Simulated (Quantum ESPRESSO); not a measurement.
Field gradients of YPO4 from a PBE PAW density (pw.x of a modified build of Quantum ESPRESSO, JTH datasets) with the all-electron reconstruction of Petrilli and co-workers. The input of pw.x:

```
&CONTROL
  calculation = 'scf'
  prefix = 'x'
  pseudo_dir = './pseudo'
  outdir = './out'
  tprnfor = .true.
/
&SYSTEM
  ibrav = 0
  nat = 12
  ntyp = 3
  ecutwfc = 45
  ecutrho = 180
  occupations = 'fixed'
  nbnd = 44
/
&ELECTRONS
  conv_thr = 1e-11
/
ATOMIC_SPECIES
Y 88.906 Y.GGA_PBE-JTH.UPF
P 30.974 P.GGA_PBE-JTH.UPF
O 15.999 O.GGA_PBE-JTH.UPF
CELL_PARAMETERS angstrom
   -3.444920000000     3.444920000000     3.011875000000
    3.444920000000    -3.444920000000     3.011875000000
    3.444920000000     3.444920000000    -3.011875000000
ATOMIC_POSITIONS crystal
Y      0.000000000000     0.000000000000     0.000000000000
Y      0.750000000000     0.250000000000     0.500000000000
P      0.250000000000     0.750000000000     0.500000000000
P      0.500000000000     0.500000000000     0.000000000000
O      0.166400000000     0.341050000000     0.825350000000
O      0.091050000000     0.765700000000     0.674650000000
O      0.515700000000     0.341050000000     0.174650000000
O      0.091050000000     0.416400000000     0.325350000000
O      0.583600000000     0.908950000000     0.674650000000
O      0.658950000000     0.833600000000     0.174650000000
O      0.234300000000     0.908950000000     0.325350000000
O      0.658950000000     0.484300000000     0.825350000000
K_POINTS automatic
5 5 5 0 0 0
```
The geometry is a computed Materials Project entry, not a measured one. It is YPO4 in I4₁/amd; whether this form has been observed was not checked. Stability against distortions was not tested. Forces on the atoms reach 0.62 eV/Å at this level. The run has no spin polarisation.

Vzz is the sum of three terms, each taken along its main axis: the smooth valence density, the ions (nucleus and frozen core) with the augmentation charges of all other spheres, and the all-electron minus smooth density in the atom's own sphere. The split hangs on the datasets.  Cores are frozen. Against all-electron runs on small test molecules, this scheme's |Vzz| missed by −2 to +6 % on O. Y, P had no test against all-electron runs.

| site | smooth valence density | ions and other spheres | own sphere | Vzz (a.u.) |
|---|---|---|---|---|
| Y (atoms 1, 2) | -0.096 | 0.096 | [?] | [?] |
| P (atoms 3, 4) | -0.275 | 0.260 | [?] | [?] |
| O (atoms 5, 6, 7, 8, 9, 10, …) | -0.287 | 0.525 | [?] | [?] |

Fill in the missing entries.


- Y (atoms 1, 2), own sphere: -0.273
- Y (atoms 1, 2), Vzz (a.u.): -0.273
- P (atoms 3, 4), own sphere: -0.079
- P (atoms 3, 4), Vzz (a.u.): -0.094
- O (atoms 5, 6, 7, 8, 9, 10, …), own sphere: 0.657
- O (atoms 5, 6, 7, 8, 9, 10, …), Vzz (a.u.): 0.895
